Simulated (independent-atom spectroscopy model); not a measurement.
Calculated by the mixture rule from the Elam, Ravel and Sieber tables (narrow beam). Densities come from database cells, mostly DFT-relaxed, and some compounds are hypothetical. Photon energy 140.5 keV.

**Question.** Which material comes closest to a target of 0.46 for μ/ρ (cm²/g)?
A. KTiI₃ (3.909 g/cm³)
B. BaYFeCuO₅ (5.85 g/cm³)
C. K₂MgH₄ (1.598 g/cm³)
D. SmCl₂ (4.787 g/cm³)
E. CuF₂ (4.859 g/cm³)
F. NaFe₂PbF₉ (4.718 g/cm³)

**Answer.** B. The values are K₂MgH₄ 0.1650; CuF₂ 0.2027; BaYFeCuO₅ 0.4731; KTiI₃ 0.6971; SmCl₂ 0.8710; NaFe₂PbF₉ 1.054.
